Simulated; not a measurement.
Here is the system:

SrZn2Sb2:
```
SrZn2Sb2
1.0
    4.55538     0.00000     0.00000
   -2.27769     3.94508     0.00000
    0.00000     0.00000     7.75618
Sr Zn Sb
1 2 2
Direct
  0.00000   0.00000   0.00000
  0.66667   0.33333   0.36546
  0.33333   0.66667   0.63454
  0.33333   0.66667   0.27041
  0.66667   0.33333   0.72959
```

This is the PBE-relaxed structure.

Problem. All from plane-wave PAW PBE, unless another level is named. Estimate the bulk modulus (Birch–Murnaghan fit).

Solution. 420 kbar.

Problem. Next, the highest zone-centre frequency?

Solution. 160 cm⁻¹.

Space group P-3m1. The first step of the workflow began from a Materials Project structure, measured or hypothetical; the Crystallography Open Database files this formula in space group No. 164, but the cells were not matched. Its standing as an ambient phase is unchecked. The cell was relaxed with PBE under the symmetry of its start; of distortions, only those at the zone centre were tested. A small band overlap can be real or an error of a semilocal functional. As this level gives no gap, phonon frequencies hold no LO–TO term and depend on the k-mesh and smearing (Fermi–Dirac, 0.1 eV here). Spin–orbit coupling is left out wherever it is not named.

Potentials: the later of the program's two PAW sets.
